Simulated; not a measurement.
Input and command of a calculation (plane waves; scalar-relativistic PAW potentials unless the input names others):

```yaml
crystal:
  lattice:
    - [5.6223973468, 0.0, 0.0]
    - [0.0, 5.6223973468, 0.0]
    - [-2.8111986734, -2.8111986734, 4.0064250504]
  atoms:
    - { symbol: Ti, position: [0.5, 0.5, 0.5] }
    - { symbol: Ti, position: [0.5, 0.0, 0.5] }
    - { symbol: Ti, position: [0.0, 0.5, 0.5] }
    - { symbol: Ti, position: [0.0, 0.0, 0.5] }
    - { symbol: Ga, position: [0.5, 0.0, 0.0] }
    - { symbol: Ga, position: [0.5, 0.5, 0.0] }
    - { symbol: Ga, position: [0.0, 0.0, 0.0] }
    - { symbol: Al, position: [0.0, 0.5, 0.0] }
basis:
  ecutwfc: 420
kpoints:
  mp_grid: { grid: [10, 10, 10] }
hamiltonian:
  xc: pbe
scf:
  occupations: { method: gaussian, width: 0.1 }
  max_iter: 2
output:
  forces: true
  eigenvalues: true
  stress: true
```

```bash
dft run input.yaml --threads 1 --pin off --max-ram 2560MiB --backend cpu --events-out ev --progress --plain --runs-dir out
```

Abridged log:
```
Pseudopotentials: kind: paw
Pseudopotential: Ti, paw, valence charge 12, recommended cutoff 420 eV (normal)
Pseudopotential: Ga, paw, valence charge 13, recommended cutoff 420 eV (normal)
Pseudopotential: Al, paw, valence charge 3, recommended cutoff 420 eV (normal)
Functional definition: PBE
Crystal: 8 atoms, lattice volume = 126.649 Å³
Basis set: ecut = 420 eV, 2461 PW (Γ), exchange–correlation on 80×80×80 points (8 copies of the dense FFT grid, shifted against one another)
Bands: 54, of which v1, the nominal top of the filled ones, is band 45 counted from 1 (44 counted from 0)
Symmetry: 16 space group operations
Space group: I4/mmm (ITA 139), of the structure as read, at distance tolerance 5.0e-5 Å
k-points: 102 of 1000
Initial density: superposition of atomic densities (neutral atoms: chi_scale 0, normalization atom), corrected by the library's trained network
Initial wavefunctions: pseudopotential atomic-orbital guess
Functional: x = pbe(κ = 0.804, μ = 0.21951497), c = pbe(β = 0.06672455)
SCF iter   1: F=—  HF=-21888.874734 eV  |F-HF|=—  |Δ(HF+E_count)|=         —  Δρ=3.39e-3  dr2=7.87e-3  ethr=1.77e-3  ⟨swp⟩=4.4  Hψ=46839  notcnv=0
SCF iter   2: F=—  HF=-21888.875087 eV  |F-HF|=—  |Δ(HF+E_count)|=   3.53e-4  Δρ=1.96e-3  dr2=2.72e-3  ethr=8.74e-6  ⟨swp⟩=3.2  Hψ=24713  notcnv=0
```

Find the fault.

The fault is too few SCF iterations (scf.max_iter: not typed → 2, the first being the value of the sound run). Setting it back cures it. The log, from which this was withheld above, says: «Error: did not converge after 2 iterations: dr2 = 2.72e-3 (threshold 1.00e-7), under the density mixer `msr1`, which `scf.mixing.algorithm: auto` chose by the deck's other keys (type `scf.mixing.algorithm: msr1` to keep it); raise `scf.max_iter`, which need not help a stalled SCF, or adjust the mixing (`scf.mixing`) or, under a smearing, its width (`scf.occupations.width` …» The run stopped without converging. A reference run on usual settings, whose relaxation ended at this geometry, converged, and the end of its own relaxation has pressure 0.12 GPa, largest force 0.000 eV/Å, no gap on the mesh.

It took 11 s on 1 thread of Intel(R) Xeon(R) 6975P-C (Granite Rapids) (shared host), peak memory 0.73 GiB.